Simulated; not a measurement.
Y₃Si₅ in space group P-62m (No. 189; Y on 3f, Si on 2d, Si on 3g) at seven volumes, DFT-PBEsol with PAW potentials, shape and atoms relaxed at each. One row is withheld.

```json
[
 {"V (Å³/atom)": "17.284", "P (GPa)": "10.48"},
 {"V (Å³/atom)": "17.854", "P (GPa)": "6.35"},
 {"V (Å³/atom)": "18.424", "P (GPa)": "2.89"},
 {"V (Å³/atom)": "18.994", "P (GPa)": "0.00"},
 {"V (Å³/atom)": "19.563", "P (GPa)": "-2.43"},
 {"V (Å³/atom)": "20.133", "P (GPa)": "-4.29"},
 {"V (Å³/atom)": "20.703", "P (GPa)": "?"}
]
```

**Question.** Fit the shown pressures and predict the withheld one.

**Answer.** P = (3/2)B₀(x^(7/2) − x^(5/2))[1 + (3/4)(B′ − 4)(x − 1)] with x = (V₀/V)^(2/3). Least squares on the six rows gives V₀ = 18.995 Å³/atom, B₀ = 86.7 GPa, B′ = 5.26. At V = 20.703, x = 0.9442 and P = -5.95 GPa. The run itself gave -5.95 GPa.

The start of the workflow was typed in or built on a structure type; neither database checked (COD, Materials Project) lists it. Its standing as an ambient phase is unchecked. Symmetry was held in the PBEsol relaxation; of distortions, only those at the zone centre were tested. No spin polarisation was allowed.

Potentials: the earlier of the program's two PAW sets. The files were generated under PBE; for other functionals the program regenerates the frozen cores, and for LDA and PBEsol the local potential too.
